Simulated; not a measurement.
An input:

Input:
```yaml
crystal:
  lattice:
    - [-3.291675436, 3.291675436, 2.9834808559]
    - [3.291675436, -3.291675436, 2.9834808559]
    - [3.291675436, 3.291675436, -2.9834808559]
  atoms:
    - { symbol: Hf, position: [0.0, 0.0, 0.0] }
    - { symbol: Hf, position: [0.75, 0.25, 0.5] }
    - { symbol: Si, position: [0.25, 0.75, 0.5] }
    - { symbol: Si, position: [0.5, 0.5, 0.0] }
    - { symbol: O, position: [0.1333141369, 0.3180990762, 0.8152150607] }
    - { symbol: O, position: [0.0680990762, 0.7528840155, 0.6847849393] }
    - { symbol: O, position: [0.5028840155, 0.3180990762, 0.1847849393] }
    - { symbol: O, position: [0.0680990762, 0.3833141369, 0.3152150607] }
    - { symbol: O, position: [0.6166858631, 0.9319009238, 0.6847849393] }
    - { symbol: O, position: [0.6819009238, 0.8666858631, 0.1847849393] }
    - { symbol: O, position: [0.2471159845, 0.9319009238, 0.3152150607] }
    - { symbol: O, position: [0.6819009238, 0.4971159845, 0.8152150607] }
kpoints:
  mp_grid: { grid: [6, 6, 6] }
basis: { xc_grid: 2 }
hamiltonian:
  xc: pbesol
  pseudopotentials: { paw: { folder: ./paw }, kind: paw }
scf:
  occupations: { method: gaussian, width: 0.01 }
relax:
  f_tol: 0.002
  max_steps: 60
  cell: { stress_tol: 0.03 }
output: { eigenvalues: true }
```

Task: How many symmetry operations and irreducible k-points will the run report?

Result: 16 operations, 30 of 216 k-points.

Task: With a cutoff of 420 eV, how many plane waves at Γ?

Result: 2529.

It took around 23 core-seconds (rough) on shared server cores.

Space group I4_1/amd. Symmetry was held in the PBEsol relaxation. The run is not spin-polarised. Spin–orbit coupling is left out wherever it is not named.

Potentials: the earlier of the program's two PAW sets. The files were generated under PBE; for other functionals the program regenerates the frozen cores, and for LDA and PBEsol the local potential too.

The program is a plane-wave DFT code.
